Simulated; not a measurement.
## KRb2SiF7 — quadrupolar parameters

The cell is a computed structure from the Materials Project (it need not be an observed phase).

Space group Cmmm (No. 65); a = 11.2348, b = 11.3355, c = 5.8146 Å.

| site | Wyckoff | site symmetry | x | y | z |
| --- | --- | --- | --- | --- | --- |
| K | 4h | 2mm | 0.1950 | 0.0000 | 0.5000 |
| Rb3 | 4e | ..2/m | 0.2500 | 0.2500 | 0.0000 |
| Rb5 | 4j | m2m | 0.5000 | 0.8061 | 0.5000 |
| Si7 | 2a | mmm | 0.0000 | 0.0000 | 0.0000 |
| Si8 | 2b | mmm | 0.5000 | 0.0000 | 0.0000 |
| F9 | 8n | m.. | 0.5000 | 0.6063 | 0.7883 |
| F11 | 8o | .m. | 0.3919 | 0.0000 | 0.7888 |
| F17 | 4i | m2m | 0.5000 | 0.8484 | 0.0000 |
| F19 | 4g | 2mm | 0.1529 | 0.0000 | 0.0000 |
| F21 | 4f | ..2/m | 0.2500 | 0.2500 | 0.5000 |

One atom of each set is listed; the run and its k-mesh use a cell of 22 atoms with edges of 7.98, 7.98, 5.81 Å.

Computed with an electronic-structure code: DFT, r2SCAN, plane waves and PAW, scalar-relativistic, 500 eV cutoff, Γ-centred 3×3×4 k-points, Fermi–Dirac smearing 0.02 eV.

Conventions: |V_zz| ≥ |V_yy| ≥ |V_xx|, η = (V_xx − V_yy)/V_zz, C_Q = eQV_zz/h. ν_Q = 3|C_Q|/[2I(2I − 1)].

⁴¹K: I = 3/2, Q = 73.40 mb; Rb-87: I = 3/2, Q = 133.5 mb. Quadrupole moments are those of Pyykkö's year-2017 table.

Q: Which values are expected at the nuclei?

A: 

| site | atoms | first shell | C_Q (MHz) | η | ν_Q (MHz) |
| --- | --- | --- | --- | --- | --- |
| K | 2 | 10 F at 2.78–3.01 Å | -0.682 | 0.33 | 0.341 |
| Rb3 | 2 | 14 F at 2.91–3.48 Å | -10.3 | 0.05 | 5.14 |
| Rb5 | 2 | 10 F at 2.82–3.02 Å | -3.65 | 0.20 | 1.83 |

Si, F have no stable isotope with a ground-state quadrupole moment in the table, so these sites are left out.

The largest force is 0.7 eV/Å, so the atoms aren't at the calculated equilibrium and relaxing them would move these values. Without spin–orbit coupling (the program notes it for Rb) the gradients can shift by some per cent, and by up to a factor of two, as the program warns.

Hardware: 1 thread of Arm Neoverse V1 (aarch64; 8 cores open to the job, memory cap 2.5 GiB, no GPU), a shared host with a load of 0.3 a core. Wall time 1.7 min, CPU time 1.7 min, peak memory 1.4 GiB.
